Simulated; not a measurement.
La₂O₃:
```cif
data_La2O3
_chemical_formula_sum 'La2 O3'
_space_group_name_H-M_alt 'P-3m1'
_space_group_IT_number 164
_space_group_name_Hall '-P 3 2"'
_cell_length_a 3.94053
_cell_length_b 3.94053
_cell_length_c 6.18801
_cell_angle_alpha 90.000
_cell_angle_beta 90.000
_cell_angle_gamma 120.000
loop_
_atom_site_label
_atom_site_type_symbol
_atom_site_symmetry_multiplicity
_atom_site_Wyckoff_symbol
_atom_site_fract_x
_atom_site_fract_y
_atom_site_fract_z
_atom_site_occupancy
La1 La 2 d 0.33333 0.66667 0.24737 1
O1 O 2 d 0.66667 0.33333 0.35469 1
O2 O 1 a 0.00000 0.00000 0.00000 1
```

Relaxed at zero pressure with DFT-PBE with PAW potentials.

### Question
The volume is raised by 9 % and shape and atoms relax at that volume. What pressure results, and how do the axes share the change?

### Answer
-7.9 GPa; a 1.9 %, b 1.9 %, c 5.0 %; the energy rises by 40 meV/atom.

### Question
The gap sampled on the k-mesh is 3.86 eV before. And after?

### Answer
3.73 eV.

### Question
Give the new structure.

### Answer

Space group P-3m1 (No. 164); a = 4.014 Å, b = 4.014 Å, c = 6.500 Å, α = 90.00°, β = 90.00°, γ = 120.00°

| atom | site | symmetry | x | y | z |
|---|---|---|---|---|---|
| La | 2d | 3m. | 0.3333 | 0.6667 | 0.2531 |
| O | 2d | 3m. | 0.6667 | 0.3333 | 0.3569 |
| O | 1a | -3m. | 0.0000 | 0.0000 | 0.0000 |

The phase is kept; no other phase was compared at this pressure.

The PBE relaxation kept the symmetry of its start. Spin–orbit coupling is left out wherever it is not named.

Potentials: the earlier of the program's two PAW sets.
